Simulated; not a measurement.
Task: InAs (wurtzite, P6_3mc) is relaxed with r²SCAN in a plane-wave PAW code. What lattice parameters of the conventional cell result?

Result: a = 4.310 Å, c = 7.083 Å.

Task: Give the free coordinates with the occupied sites.

Result: In one choice of origin and axes:

```tsv
atom	site	symmetry	x	y	z
In	2b	3m.	0.3333	0.6667	0.0006
As	2b	3m.	0.3333	0.6667	0.3749
```

Task: Is it a metal or does it have a gap at this level?

Result: A gap of 0.14 eV, direct.

The first step of the workflow began from a Materials Project structure, measured or hypothetical; the Crystallography Open Database copy checked does not list it. It is not the phase usual at ambient conditions (space group No. 216). The r²SCAN relaxation kept the symmetry of its start; whether a distortion lowers the energy is not shown. Spin–orbit coupling is left out wherever it is not named.

Potentials: the later of the program's two PAW sets.
